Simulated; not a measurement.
hypothetical Ag (diamond)

```
Ag
1.0
    0.00000     3.10891     3.10891
    3.10891     0.00000     3.10891
    3.10891     3.10891     0.00000
Ag
2
Direct
  0.75000   0.75000   0.75000
  0.50000   0.50000   0.50000
```

Two coordinates are scanned: the volume, and the ratio of the stretch along z (the conventional c axis) to the stretch across it. Atoms keep their fractional coordinates.

The numbers are results of PBE (plane waves to 420 eV, PAW, scalar-relativistic), not measurements. k mesh 13×13×13 (Γ-centred), Fermi-Dirac smearing 0.05 eV. Stress and pressure are positive under compression. With partly filled bands, the response to shear is sensitive to the k mesh, so small differences along c/a are uncertain. Ag was placed on the diamond prototype; in this space group it isn't among the measured cells at hand, so it is a hypothetical phase, unless it forms under other conditions; the measured ambient cells at hand have space group No. 225. Ag was relaxed with its symmetry unable to fall.

At one point of the scan the stress tensor (GPa) is:

```
    0.0      0.0      0.0
    0.0      0.0      0.0
    0.0      0.0     -0.6
```

### Question
Which point is it?
(A) V/V₀ = 1.000, (c/a)/(c/a)₀ = 0.920
(B) V/V₀ = 1.027, (c/a)/(c/a)₀ = 0.960
(C) V/V₀ = 1.053, (c/a)/(c/a)₀ = 0.960
(D) V/V₀ = 1.080, (c/a)/(c/a)₀ = 0.960

### Answer
A, V/V₀ = 1.000, (c/a)/(c/a)₀ = 0.920

(Under strain, the slope of the energy per volume gives the stress and its curvature an elastic modulus.)
